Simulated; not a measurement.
BaO:
```
CELL_PARAMETERS angstrom
      0.00000     2.77200     2.77200
      2.77200     0.00000     2.77200
      2.77200     2.77200     0.00000
ATOMIC_POSITIONS crystal
  Ba 0.00000 0.00000 0.00000
  O  0.50000 0.50000 0.50000
```

The unnamed program at the r²SCAN level (PAW) gives a gap of 2.38 eV without spin–orbit coupling, maximum at X, minimum at X.

**Question.** What happens when spin–orbit coupling is switched on?

**Answer.** The gap decreases by 0.04 eV, to 2.34 eV; maximum at X, minimum at X.

**Question.** Give the electron effective mass with spin–orbit coupling.

**Answer.** 0.39, 0.39, 1.2 mₑ (principal values).

**Question.** Give the hole effective mass with spin–orbit coupling.

**Answer.** 0.45, 2.4, 2.4 mₑ (principal values).

Space group Fm-3m (rock salt). Symmetry was held in the r²SCAN relaxation; phonons on a q-mesh show no instability.

Potentials: the later of the program's two PAW sets.
